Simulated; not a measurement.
Data:

CdF₂:
```xyz
3
Lattice="0.0000 2.6487 2.6487 2.6487 0.0000 2.6487 2.6487 2.6487 0.0000" Properties=species:S:1:pos:R:3 pbc="T T T"
Cd     0.0000     0.0000     0.0000
F      1.3244     1.3244     1.3244
F      3.9731     3.9731     3.9731
```

This is the LDA-relaxed structure.

Q: All from plane-wave PAW LDA, unless another level is named. Estimate the static dielectric constant ε0 (ions relaxed, cell fixed).

A: 7.95.

Q: Next, the Born charges (a third of the trace)?

A: Cd +2.46, F -1.23 e.

Q: Give the electronic dielectric constant ε∞ (DFPT).

A: 2.93.

Space group Fm-3m (fluorite). The cell was relaxed with LDA under the symmetry of its start; phonons on a q-mesh show no instability. Scalar-relativistic: spin–orbit coupling is off unless named, which matters more the heavier the elements.

Potentials: the later of the program's two PAW sets.
